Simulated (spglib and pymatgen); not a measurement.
# LaC2 in I4/mmm

Space group I4/mmm (No. 139); a = b = 3.950 Å, c = 6.570 Å, α = β = γ = 90.00°

```json
[
 {"atom": "La", "site": "2a", "symmetry": "4/mmm", "x": "0.0000", "y": "0.0000", "z": "0.0000"},
 {"atom": "C", "site": "4e", "symmetry": "4mm", "x": "0.0000", "y": "0.0000", "z": "0.4019"}
]
```

List all atoms of the conventional cell.

6 atoms, in fractional coordinates:

| atom | x | y | z |
|---|---|---|---|
| La | 0.0000 | 0.0000 | 0.0000 |
| La | 0.5000 | 0.5000 | 0.5000 |
| C | 0.0000 | 0.0000 | 0.4019 |
| C | 0.0000 | 0.0000 | 0.5981 |
| C | 0.5000 | 0.5000 | 0.0981 |
| C | 0.5000 | 0.5000 | 0.9019 |

Coordinates from mp-2367 of the Materials Project (computed, not measured). (spglib and pymatgen; tolerance 0.01 Å.)
